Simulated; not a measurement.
Sb:
```cif
data_Sb
_chemical_formula_sum 'Sb1'
_space_group_name_H-M_alt 'P 1'
_space_group_IT_number 1
_cell_length_a 3.04063
_cell_length_b 3.04063
_cell_length_c 3.04063
_cell_angle_alpha 90.000
_cell_angle_beta 90.000
_cell_angle_gamma 90.000
loop_
_space_group_symop_operation_xyz
  'x, y, z'
loop_
_atom_site_label
_atom_site_type_symbol
_atom_site_fract_x
_atom_site_fract_y
_atom_site_fract_z
_atom_site_occupancy
Sb1 Sb 0.00000 0.00000 0.00000 1
```

A property workflow with LDA in a plane-wave PAW code, all on one shared machine, so costs are rough. They are CPU times relative to one bare SCF run on the 13×13×13 mesh, and much of their spread comes from the meshes listed.

```csv
step,"k-mesh, cutoff",relative cost
first relaxation (coarse mesh),"11×11×11, 420 eV",3
final relaxation,"13×13×13, 420 eV",4
"SCF, bands and DOS","13×13×13 (DOS: 20×20×20), 420 eV",5
elastic tensor (finite strains),"28×28×28, 420 eV",100
six volumes for the equation of state,"13×13×13, 420 eV",6
```

The first relaxation (coarser mesh, wider smearing, looser tolerances) ended 0.56 % from the final volume.

Space group Pm-3m (simple cubic). The workflow started from a Materials Project entry (that database holds measured and hypothetical structures alike); the Crystallography Open Database files this formula in space group No. 221, but the cells were not matched. It is not the phase usual at ambient conditions (space group No. 166). Symmetry was held in the LDA relaxation; whether a distortion lowers the energy is not shown. As this level gives no gap, shear constants depend on the k-mesh and smearing (Fermi–Dirac, 0.1 eV here). Spin–orbit coupling is left out wherever it is not named.

Potentials: the later of the program's two PAW sets.
